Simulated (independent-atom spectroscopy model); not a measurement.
**CaNi₅: electron backscattering and penetration**

Material: CaNi₅, density 6.909 g/cm³ (from a DFT-relaxed cell). Monte Carlo simulation with 6000 electron tracks, free-atom Dirac elastic cross sections and the Joy-Luo stopping power; no straggling, secondaries or channelling.

Beam tilt 70° from the normal.

| beam (keV) | backscatter coefficient | mean exit energy / beam energy | depth holding 99 % of tracks (nm) | median deposition depth (nm) | radius holding 90 % of exits (nm) |
| --- | --- | --- | --- | --- | --- |
| 2 | 0.55 | 0.76 | 28 | 5.9 | 18 |
| 15 | 0.58 | 0.81 | 680 | 170 | 420 |
| 20 | 0.58 | 0.82 | 1100 | 280 | 670 |

Run: 0.90 s of CPU time on 1 thread of Intel(R) Xeon(R) Processor @ 2.60GHz (shared host), peak memory 0.87 GiB.
